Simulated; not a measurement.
Task: Each is relaxed and computed with plane-wave PAW LDA. Which is the only one with a gap?
(A) Ga2BiAs, R3m (Ga on 3a, Ga on 3a, Bi on 3a, As on 3a)
(B) Ga4BiAs3, Amm2 (Pearson symbol oS16)
(C) VBiO4, I4_1/a (V on 4b, Bi on 4a, O on 16f)
(D) BiSb, R3m (Sb on 3a, Bi on 3a)

Result: C, VBiO4, I4_1/a (V on 4b, Bi on 4a, O on 16f). VBiO4: gap 2.02 eV (indirect); Ga4BiAs3: metal; BiSb: metal; Ga2BiAs: metal. VBiO4 is taken here in its high-temperature tetragonal scheelite form; the scheelite-type form at room temperature is monoclinic. The Ga–Bi–As cells are ordered models of alloys. Standing as an ambient phase not checked: Ga4BiAs3, Amm2 (Pearson symbol oS16); BiSb, R3m (Sb on 3a, Bi on 3a); Ga2BiAs, R3m (Ga on 3a, Ga on 3a, Bi on 3a, As on 3a). All cells were relaxed under the symmetry of their starts (and spin orders); stability against distortions was not tested throughout. Rows with no word on spin ran without spin polarisation. Spin–orbit coupling is left out wherever it is not named.

Potentials: the later of the program's two PAW sets.
